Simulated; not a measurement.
Profile along the Ir–Ir line in hypothetical Ir (simple cubic)

hypothetical Ir (simple cubic), conventional cell a = b = c = 2.570 Å, α = β = γ = 90.00°. The calculation uses the primitive cell of 1 atom, to which meshes and values per cell refer.

Fields along a shortest Ir–Ir line of a {100} plane (2.57 Å), from Ir to Ir, interpolated on the slice's grid (step about 0.1 Å). Level of theory: PBE (plane waves to 420 eV, PAW, scalar-relativistic). k mesh 18×18×18. These are valence fields of a PAW run, semicore shells included where kept as valence: close to a nucleus they are smooth pseudo fields. Ir is run without spin polarisation. Ir was placed on the given prototype; in this space group it isn't among the measured cells at hand, so it is a hypothetical phase, unless it forms under other conditions; the measured ambient cells at hand have space group No. 225. Ir was relaxed with its symmetry unable to fall. Spin-orbit coupling is left out, though Ir is heavy.

```tsv
distance from Ir (Å)	valence electron density (e/Å³)	electron localisation function
0.00	8.97	x
0.13	9.02	x
0.26	8.87	x
0.39	7.94	x
0.51	6.16	0.66
0.64	4.08	0.61
0.77	2.33	0.49
0.90	1.27	0.37
1.03	0.80	0.31
1.16	0.61	0.32
1.28	0.55	0.34
1.41	0.61	0.32
1.54	0.80	0.31
1.67	1.27	0.37
1.80	2.33	0.49
1.93	4.08	0.61
2.06	6.16	0.66
2.18	7.94	x
2.31	8.87	x
2.44	9.02	x
2.57	8.97	x
```

x: too close to a nucleus for the ELF to mean much.

Density on the Ir–Ir line (2.57 Å) at its midpoint: 0.55 e/Å³. ELF at that point: 0.34.
